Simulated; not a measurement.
Mg: computed property card

Mg:
```
Mg
1.0
    5.68950     0.00000     0.00000
    0.00000     5.68950     0.00000
    0.00000     0.00000     5.68950
Mg
8
Direct
  0.00000   0.00000   0.00000
  0.50000   0.50000   0.50000
  0.25000   0.00000   0.50000
  0.75000   0.00000   0.50000
  0.50000   0.25000   0.00000
  0.50000   0.75000   0.00000
  0.00000   0.50000   0.25000
  0.00000   0.50000   0.75000
```

Space group Pm-3n (No. 223), A15 (β-W type); conventional cell a = b = c = 5.6895 Å, α = β = γ = 90.00°.

Method: DFT-PBEsol with PAW potentials. The cell and atoms are relaxed at this level. Other levels are named where they apply.

**Cell and energy**

```
Item                 Result
---------------  ----------
Volume per atom    23.02 Å³
Density          1.75 g/cm³
```

**Electronic structure**

```
Item                                                                         Value
------------------------------------  --------------------------------------------
Electronic character                                             metallic (no gap)
Density of states at the Fermi level  0.34 states/eV per atom (mean over ±0.08 eV)
```

**Mechanics**

```
Property                                                                       Value
--------------------------------------------  --------------------------------------
Bulk modulus (Birch–Murnaghan fit)                                          35.2 GPa
Pressure derivative B′                                                           3.9
Elastic constants (relaxed ions, GPa)              C11 = 77.7, C12 = 14.1, C44 = 5.4
Mechanical stability                          stable (all eigenvalues of C positive)
Hill bulk and shear moduli                                         35.3 and 12.1 GPa
Young's modulus                                                             32.5 GPa
Poisson's ratio                                                                 0.35
Debye temperature from the elastic constants                                   309 K
```

**Phonons**

```
Item                                            Value
-----------------------------  ----------------------
Highest zone-centre frequency                328 cm⁻¹
Zone-centre stability          no imaginary mode at Γ
```

The start of the workflow was typed in or built on a structure type; neither database checked (COD, Materials Project) lists it. It is not the phase usual at ambient conditions (space group No. 194). Symmetry was held in the PBEsol relaxation. As this level gives no gap, shear constants depend on the k-mesh and smearing (Fermi–Dirac, 0.1 eV here). As this level gives no gap, phonon frequencies hold no LO–TO term and depend on the k-mesh and smearing (Fermi–Dirac, 0.1 eV here).

Potentials: the earlier of the program's two PAW sets. The files were generated under PBE; for other functionals the program regenerates the frozen cores, and for LDA and PBEsol the local potential too.
